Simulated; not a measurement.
**Data sheet: Li₃In₂ (DFT)**

Li$_{3}$In$_{2}$:
```
Li3In2
1.0
    2.38568     1.37737     4.88658
   -2.38568     1.37737     4.88658
    0.00000    -2.75474     4.88658
Li In
3 2
Cartesian
  0.00000   0.00000   8.73204
  0.00000   0.00000   5.92769
  0.00000   0.00000   0.00000
  0.00000   0.00000   3.05525
  0.00000   0.00000  11.60449
```

Space group R-3m (No. 166); conventional cell a = b = 4.771 Å, c = 14.660 Å, α = β = 90.00°, γ = 120.00°.

Method: DFT-PBE with PAW potentials. The cell and atoms are relaxed at this level. Other levels are named where they apply.

Cell and energy:

Volume per atom: 19.27 Å³
Density: 4.32 g/cm³
Formation energy from the elements (no fitted shifts): -0.31 eV/atom

Electronic structure:

- Electronic character: metallic (no gap)
- Density of states at the Fermi level: 0.22 states/eV per atom (mean over ±0.08 eV)

The workflow started from a Materials Project entry (that database holds measured and hypothetical structures alike); the Crystallography Open Database files this formula in space group No. 166, but the cells were not matched. Whether it is the stable phase at ambient conditions was not checked. The cell was relaxed with PBE under the symmetry of its start; its stability against distortions is not shown here. Axis ratios of metals converge slowly with the k-mesh, so a and c are less sure than the volume. The references are the lowest solids computed at this level, not always the standard phases. Scalar-relativistic: spin–orbit coupling is off unless named, which matters more the heavier the elements.

Potentials: the later of the program's two PAW sets.
